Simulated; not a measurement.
# Relaxation of Th₂RhSi₃, step by step

The computed numbers are results of PBE, scalar-relativistic (no spin polarisation) in a plane-wave PAW code at 420 eV, Γ-centred 6×6×6 mesh, 0.05 eV Gaussian smearing; PAW files: the program's generated set soft_2.

The chain of runs began from a structure of the Materials Project database, expanded in volume; all values here are this work's own. Such entries can be computed or ordered models and not known phases.

```yaml
crystal:
  lattice:
    - [-2.1159420282, 2.184000903, 7.3317002526]
    - [2.1159420282, -2.184000903, 7.3317002526]
    - [2.1159420282, 2.184000903, -7.3317002526]
  atoms:
    - { symbol: Rh, position: [0.16496401, 0.66496401, 0.5] }
    - { symbol: Si, position: [0.58440307, 0.58440307, 0.0] }
    - { symbol: Si, position: [0.33082325, 0.83082325, 0.5] }
    - { symbol: Si, position: [0.41721916, 0.41721916, 0.0] }
    - { symbol: Th, position: [0.75241474, 0.25241474, 0.5] }
    - { symbol: Th, position: [0.00017478, 0.00017478, 0.0] }
basis:
  ecutwfc: 420
  ecutrho_ratio: 4
kpoints:
  mp_grid: { grid: [6, 6, 6] }
hamiltonian:
  xc: pbe
scf:
  occupations: { method: gaussian, width: 0.05 }
output:
  forces: true
  stress: true
  eigenvalues: true
relax:
  f_tol: 0.04
  max_steps: 40
  cell: { stress_tol: 0.4, fix: [volume] }
```

Launched as:
```sh
dft run input.yaml --threads 8 --pin off --max-ram 12288MiB --backend cpu --events-out ev --progress --plain --runs-dir out
```

Positions (Å) and forces (eV/Å) at the first step:

```xyz
6
Lattice="-2.116 2.184 7.332 2.116 -2.184 7.332 2.116 2.184 -7.332" Properties=species:S:1:pos:R:3:forces:R:3 pbc="T T T"
Rh    2.116    0.000    2.419    0.000    0.000   -0.006
Si    0.000    0.000    8.569    0.000    0.000    0.166
Si    2.116    0.000    4.851    0.000    0.000   -0.235
Si    0.000    0.000    6.118    0.000    0.000    0.047
Th    0.000    2.184    3.701    0.000    0.000   -0.075
Th    0.000    0.000    0.003    0.000    0.000    0.104
```

Q: Where does the relaxation end?

A: After 5 further evaluations the energy is 1.3 meV/atom lower and the largest force component 0.002 eV/Å; space group Imm2. The volume was held, and the pressure there is -9.5 GPa, so this isn't the equilibrium cell.
```xyz
6
Lattice="-2.125 2.186 7.296 2.125 -2.186 7.296 2.125 2.186 -7.296" Properties=species:S:1:pos:R:3 pbc="T T T"
Rh    2.125    0.000    2.393
Si    0.000    0.000    8.549
Si    2.125    0.000    4.803
Si    0.000    0.000    6.089
Th    0.000    2.186    3.681
Th    0.000    0.000    0.019
```

The course:

```tsv
step	E − E(end) (meV/atom)	largest force component (eV/Å)	P (GPa)	a (Å)	b (Å)	c (Å)	accepted
1	1.27	0.235	-9.73	7.937	7.937	7.937	yes
2	0.57	0.137	-9.44	7.907	7.907	7.907	yes
3	0.07	0.051	-9.51	7.908	7.908	7.908	yes
4	0.07	0.048	-9.47	7.912	7.912	7.912	yes
5	0.00	0.002	-9.49	7.907	7.907	7.907	yes
6	0.00	0.002	-9.49	7.907	7.907	7.907	yes
```


Step 2 in full:

```xyz
6
Lattice="-2.127 2.183 7.296 2.127 -2.183 7.296 2.127 2.183 -7.296" Properties=species:S:1:pos:R:3:forces:R:3 pbc="T T T"
Rh    2.127    0.000    2.400    0.000    0.000    0.000
Si    0.000    0.000    8.542    0.000    0.000    0.028
Si    2.127    0.000    4.815    0.000    0.000   -0.045
Si    0.000    0.000    6.087    0.000    0.000   -0.003
Th    0.000    2.183    3.654    0.000    0.000    0.137
Th    0.000    0.000    0.039    0.000    0.000   -0.116
```

Cost: 22 s on 8 threads of Arm Neoverse V1, on a shared host, peak memory 0.67 GiB.

These numbers lack spin–orbit coupling. The cell is a metal with an odd number of electrons, and spin polarisation wasn't tried. The k-mesh is coarse, so small energy differences aren't converged.
